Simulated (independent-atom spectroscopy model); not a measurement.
# X-ray reflectivity of ZrN / TaN / HfN / Ni / GaN

Calculated: specular X-ray reflectivity by Parratt recursion with Névot-Croce roughness and Henke factors; no beam divergence or background; θ is the grazing angle of incidence, not 2θ. Photon energy 8047.8 eV; layers from the top.

| layer | density (g/cm³) | thickness (nm) | roughness of its top (nm) |
| --- | --- | --- | --- |
| ZrN | 6.46 | 2.9 | 0.23 |
| TaN | 14.03 | 8.08 | 0.22 |
| HfN | 12.73 | 19 | 0.34 |
| Ni | 7.71 | 2.47 | 0.82 |
| GaN | 6.15 | substrate | 0.81 |

```tsv
θ (°)	log₁₀ R
0.08	-0.01
0.11	-0.01
0.14	-0.02
0.17	-0.02
0.2	-0.03
0.23	-0.03
0.26	-0.04
0.29	-0.05
0.32	-0.05
0.35	-0.07
0.38	-0.09
0.41	-0.12
0.44	-0.18
0.47	-0.42
0.5	-0.60
0.53	-0.93
0.56	-1.37
0.59	-1.45
0.62	-1.86
0.65	-2.72
0.68	-2.47
0.71	-2.50
0.74	-3.08
0.77	-3.50
0.8	-3.13
0.83	-3.22
0.86	-3.60
0.89	-3.74
0.92	-3.72
0.95	-3.78
0.98	-3.45
1.01	-3.10
1.04	-2.97
1.07	-3.02
1.1	-3.19
1.13	-3.23
1.16	-3.11
1.19	-3.08
1.22	-3.20
1.25	-3.34
1.28	-3.26
1.31	-3.11
1.34	-3.08
1.37	-3.15
1.4	-3.20
1.43	-3.15
1.46	-3.09
1.49	-3.13
1.52	-3.25
1.55	-3.36
1.58	-3.37
1.61	-3.38
1.64	-3.46
1.67	-3.60
1.7	-3.67
1.73	-3.64
1.76	-3.63
1.79	-3.69
1.82	-3.78
1.85	-3.82
```

The reflectivity stays below one half from 0.47° on. Away from its ends the grid shows 8 minima deeper than 0.02 in log₁₀ R, and log₁₀ R is -3.8 at 1.85°.
